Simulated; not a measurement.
Consider the following.

Cs2AgBiBr6:
```
Cs2AgBiBr6
1.0
    0.00000     5.70885     5.70885
    5.70885     0.00000     5.70885
    5.70885     5.70885     0.00000
Bi Ag Cs Br
1 1 2 6
Cartesian
  0.00000   0.00000   0.00000
  5.70885   5.70885   5.70885
  2.85442   2.85442   2.85442
  8.56327   8.56327   8.56327
  5.70885   2.85231   5.70885
  8.56538   5.70885   5.70885
  5.70885   8.56538   5.70885
  2.85231   5.70885   5.70885
  5.70885   5.70885   2.85231
  5.70885   5.70885   8.56538
```

This is the HSE06-relaxed structure.

All from DFT-HSE06 with PAW potentials, unless another level is named. Give the smallest direct gap on the standard path.

3.24 eV.

What about the band gap?

2.21 eV (indirect).

Give the valence-band maximum.

at X.

Predict the conduction-band minimum.

at L (4 equivalent valleys).

Space group Fm-3m. Symmetry was held in the HSE06 relaxation. The run is not spin-polarised. The hybrid was solved on a coarse mesh, the path and, where they were found, the r²SCAN edge points; its band edges are the extreme levels among these. Spin–orbit coupling is left out wherever it is not named.

Potentials: the later of the program's two PAW sets.
